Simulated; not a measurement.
Data:

Starting cell, HgSe (zinc blende):

```yaml
crystal:
  lattice:
    - [0.00000, 3.06666, 3.06666]
    - [3.06666, 0.00000, 3.06666]
    - [3.06666, 3.06666, 0.00000]
  atoms:
    - { symbol: Se, position: [0.25000, 0.25000, 0.25000] }
    - { symbol: Hg, position: [0.00000, 0.00000, 0.00000] }
```

In each cell atom 2 (Hg, nearest neighbour Se at 2.656 Å; its periodic images, 4.3 Å or more away, move with it) moves by s·(1.000, 0.000, 0.000) (along Cartesian x), the rest being held.

Computed with PBEsol (plane waves to 420 eV, PAW, scalar-relativistic). k mesh 8×8×8 (Γ-centred), Fermi-Dirac smearing 0.05 eV. E stands for the smeared free energy. With partly filled bands, energies and forces of such displacements shift with the k mesh and the smearing. At this level the bands of HgSe touch or barely overlap. HgSe was relaxed with its symmetry unable to fall. Spin-orbit coupling is left out, though Hg is heavy. ΔE is measured from the undisplaced structure.

The scan covers s from -0.800 to 0.800 Å in 11 points.

**Question.** Is this a single well or a double well?

**Answer.** A single well with its minimum at or next to zero displacement.

**Question.** Is the energy the same for equal positive and negative displacements?

**Answer.** Even: the same for both signs. With its periodic images moving along, the atom's site symmetry in this cell is -43m.

**Question.** What is the force constant k = d²E/ds² of this move at s = 0?

**Answer.** 3.18 eV/Å².

**Question.** With two atoms in the cell this is the zone-centre optical mode. What wavenumber follows?

**Answer.** 124 cm⁻¹.

(For displaced atoms, the force is minus the slope of the energy, and its curvature is a force constant, which sets phonon frequencies.)
